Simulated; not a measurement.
# WC-type AcAs

The computed numbers are results of PBEsol, scalar-relativistic (no spin polarisation) in a plane-wave PAW code at 600 eV, 8×8×8 k-mesh, Gaussian smearing of 0.05 eV; PAW files: the program's generated set soft_2.

```
Ac As
1.0
     4.32468    0.00000    0.00000
    -2.16234    3.74528    0.00000
     0.00000    0.00000    3.96205
Ac As
1 1
Direct
  0.00000 0.00000 0.00000
  0.66667 0.33333 0.50000
```

This is a trial structure made by placing the elements on a prototype's sites, so it needn't be the stable form.

The cell above was scaled in volume, and shape and atoms were relaxed at each volume within its symmetry. Energies are counted from the cell above.

Cell and atoms are those of this level's equilibrium.

```json
{"V (Å³/atom)": "30.804", "ΔE (meV/atom)": "9.91", "P from the stress (GPa)": "2.53"}
{"V (Å³/atom)": "31.445", "ΔE (meV/atom)": "2.39", "P from the stress (GPa)": "1.22"}
{"V (Å³/atom)": "32.087", "ΔE (meV/atom)": "0.00", "P from the stress (GPa)": "0.00"}
{"V (Å³/atom)": "32.729", "ΔE (meV/atom)": "2.28", "P from the stress (GPa)": "-1.11"}
{"V (Å³/atom)": "33.371", "ΔE (meV/atom)": "8.79", "P from the stress (GPa)": "-2.12"}
```

Problem. Do the energies and the pressures agree? Compare −ΔE/ΔV between neighbouring points (1 meV/Å³ = 0.1602 GPa) with the mean of their pressures.

Solution. 
```
interval (Å³/atom)  −ΔE/ΔV (GPa)  mean P (GPa)
    30.80 to 31.45           1.9           1.9
    31.45 to 32.09           0.6           0.6
    32.09 to 32.73          -0.6          -0.6
    32.73 to 33.37          -1.6          -1.6
```
They differ by 0.01 GPa at most.

Problem. What do the two routes give for V0, B0 and B0′?

Solution. A third-order Birch–Murnaghan fit of the energies: V0 = 32.08 Å³/atom, B0 = 58 GPa, B0′ = 3.8. A polynomial of P in ln V, with B = −dP/d ln V at P = 0: V0 = 32.09 Å³/atom, B0 = 58 GPa, B0′ = 3.5.

B0·V0 = 58.2 GPa × 32.08 Å³ = 11.65 eV/atom sets the scale: near the minimum ΔE ≈ ½ B0 V0 x², with x = V/V0 − 1, and a pressure of 0.6 GPa squeezes the volume by about 1 %. At the ends of the curve: x = −4.0 % predicts 9.3 meV/atom and the run gives 9.9; x = +4.0 % predicts 9.4 meV/atom and the run gives 8.8. The curve is steeper than the parabola on the compressed side and flatter on the expanded side: the bulk modulus rises with pressure.

Scalar-relativistic only: spin–orbit splittings of the heavy atoms' levels are missing. The run is a metal.

Wall times with 2 atoms in the input, where recorded: PBEsol single point, 6.9 s; PBEsol fixed-volume relaxation (4 runs), 7.4 to 12 s each. They ran on 4 threads (processor not recorded). The times give a sense of scale, and aren't a controlled comparison. The program was a development build.
